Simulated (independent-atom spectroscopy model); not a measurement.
# Photoelectron survey of CoSi₂

Material: CoSi₂, density 4.95 g/cm³ (nominal value). Peak areas are calculated for a homogeneous solid (computed cross sections, dipole angular factors, TPP-2M paths, tabulated binding energies of the elements, no chemical shifts). The TPP-2M gap parameter is set to 0, which shortens the paths if the solid is an insulator. At this photon energy non-dipole terms are ignored and TPP-2M is extrapolated. Listed are full shells bound by more than 14 eV, with kinetic energy above 150 eV and area above 1 % of the strongest (a doublet is listed only if both partners pass the cuts on binding and kinetic energy, and then whole if its stronger partner passes 1 %); Auger lines and the 2s levels of N, O and F are left out, and shallow levels are bands in real solids.

Input settings:

```yaml
task: "xps"
elements: ["Co", "Si"]
counts: [1, 2]
density: 4.95   # g/cm^3
photon_energy: 5414.7   # eV
source_analyser_angle: 54.7   # deg
valence_electrons: 17
tpp_gap_parameter: 0.0   # eV
```

Conditions: photon energy 5414.7 eV, 54.7° between source and analyser.

```tsv
binding energy (eV)	assignment	relative intensity
58.9	Co 3p3/2	3.6
59.9	Co 3p1/2	1.9
99.2	Si 2p3/2	1.4
99.8	Si 2p1/2	0.71
101.0	Co 3s	5.9
149.7	Si 2s	8.4
778.1	Co 2p3/2	25.7
793.2	Co 2p1/2	13.7
925.1	Co 2s	35.7
1839.0	Si 1s	100.0
```

Question: How do the shares of the listed intensity compare with the atomic fractions?

Answer: Si: 56.1 % of the intensity, 66.7 % of the atoms; Co: 43.9 % of the intensity, 33.3 % of the atoms. Subshell cross sections and mean free paths differ from peak to peak.
